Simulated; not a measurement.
## Two states of KIrO$_{3}$

```
CELL_PARAMETERS angstrom
3.89709 0.00000 0.00000
0.00000 3.89709 0.00000
0.00000 0.00000 7.79419
ATOMIC_POSITIONS crystal
Ir 0.00000 0.00000 0.00000
Ir 0.00000 0.00000 0.50000
O 0.50000 0.00000 0.00000
O 0.50000 0.00000 0.50000
O 0.00000 0.50000 0.00000
O 0.00000 0.50000 0.50000
O 0.00000 0.00000 0.25000
O 0.00000 0.00000 0.75000
K 0.50000 0.50000 0.25000
K 0.50000 0.50000 0.75000
```

Method: r2SCAN; PAW, plane waves to 500 eV, 5×5×3 (shifted by 0.5, 0.5, 0 steps) mesh, fermi-dirac occupations (width 0.1 eV), atoms fixed.

State A: Ir1 up, Ir2 up (collinear spin). State B: no moments (collinear spin).

Task: Which state is lower, and how do they differ?

Result: State A is lower by 5.0 meV an atom at zero smearing; in free energy at this smearing B lies +2.6 meV an atom from A. So small a gap isn't resolved on this mesh where a state is a metal.

| state | free energy (meV/atom) | largest moment in a small sphere (μB) | net moment (μB/cell) | gap on mesh (eV) | pressure (GPa) | largest force (eV/Å) |
| --- | --- | --- | --- | --- | --- | --- |
| A | 0.0 | 0.45 | 2.28 | metal | 0.8 | 0.00 |
| B | 2.6 | 0.00 | 0.00 | metal | 0.1 | 0.00 |

Origin: a known structure type with other elements, at an estimated volume, so it need not be a known compound. Caveats: the k mesh is coarse if the cell is a metal; correlation that this level lacks may open a gap in such a compound.

Timing: two timed runs behind this (inputs of 10 atoms) took 1.8 min of wall time each, on 2 threads (processor not recorded). The program was a development build.
